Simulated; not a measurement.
A starting guess for CdTe:

```xyz
2
Lattice="0.0000 3.2050 3.2050 3.2050 0.0000 3.2050 3.2050 3.2050 0.0000" Properties=species:S:1:pos:R:3 pbc="T T T"
Cd     0.0000     0.0000     0.0000
Te     3.2050     3.2050     3.2050
```

Task: What pressure does PBE in a plane-wave PAW code find here?

Result: -4.5 GPa.

Task: Cell and atoms are relaxed under the start's symmetry. What changes?

Result: The volume shrinks by 12.7 % and the energy changes by -68 meV/atom; space group Fm-3m. Structure at the end of this first relaxation, on a coarse k-mesh:
```xyz
2
Lattice="0.0000 3.0626 3.0626 3.0626 0.0000 3.0626 3.0626 3.0626 0.0000" Properties=species:S:1:pos:R:3 pbc="T T T"
Cd     0.0000     0.0000     0.0000
Te     3.0626     3.0626     3.0626
```

This is a known high-pressure phase of the composition, computed here at zero pressure and temperature. The PBE relaxation kept the symmetry of its start; its stability against distortions is not shown here. Scalar-relativistic: spin–orbit coupling is off unless named, which matters more the heavier the elements.

Potentials: the later of the program's two PAW sets.
